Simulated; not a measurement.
A starting guess for TaAl:

```yaml
crystal:
  lattice:
    - [2.82234, 0.00000, 0.00000]
    - [0.00000, 2.82234, 0.00000]
    - [0.00000, 0.00000, 3.91157]
  atoms:
    - { symbol: Ta, position: [0.00000, 0.00000, 0.00000] }
    - { symbol: Al, position: [0.50000, 0.50000, 0.50000] }
```

**Question.** What pressure does the unnamed program at the PBE level (PAW) find here?

**Answer.** 13.4 GPa.

**Question.** Cell and atoms are relaxed under the start's symmetry. What changes?

**Answer.** The volume grows by 8.0 % and the energy changes by -64 meV/atom; space group P4/mmm. Structure at the end of this first relaxation, on a 12×12×9 k-mesh:
```yaml
crystal:
  lattice:
    - [2.82876, 0.00000, 0.00000]
    - [0.00000, 2.82876, 0.00000]
    - [0.00000, 0.00000, 4.20385]
  atoms:
    - { symbol: Ta, position: [0.00000, 0.00000, 0.00000] }
    - { symbol: Al, position: [0.50000, 0.50000, 0.50000] }
```

The start of the workflow was typed in or built on a structure type; neither database checked (COD, Materials Project) lists it. Its standing as an ambient phase is unchecked. The PBE relaxation kept the symmetry of its start; whether a distortion lowers the energy is not shown. The run is not spin-polarised. Spin–orbit coupling is left out wherever it is not named.

Potentials: the earlier of the program's two PAW sets.
